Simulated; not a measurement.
A starting guess for BeS:

```
CELL_PARAMETERS angstrom
      0.00000     2.39895     2.39895
      2.39895     0.00000     2.39895
      2.39895     2.39895     0.00000
ATOMIC_POSITIONS crystal
  S  0.75000 0.75000 0.75000
  Be 0.00000 0.00000 0.00000
```

### Question
What pressure does r²SCAN (plane waves, PAW) find here?

### Answer
4.6 GPa.

### Question
Cell and atoms are relaxed under the start's symmetry. What changes?

### Answer
The volume grows by 4.5 % and the energy changes by -9 meV/atom; space group F-43m. Structure at the end of this first relaxation, on a 9×9×9 k-mesh:
```
CELL_PARAMETERS angstrom
      0.00000     2.43426     2.43426
      2.43426     0.00000     2.43426
      2.43426     2.43426     0.00000
ATOMIC_POSITIONS crystal
  S  0.75000 0.75000 0.75000
  Be 0.00000 0.00000 0.00000
```

The cell was relaxed with r²SCAN under the symmetry of its start.

Potentials: the later of the program's two PAW sets.
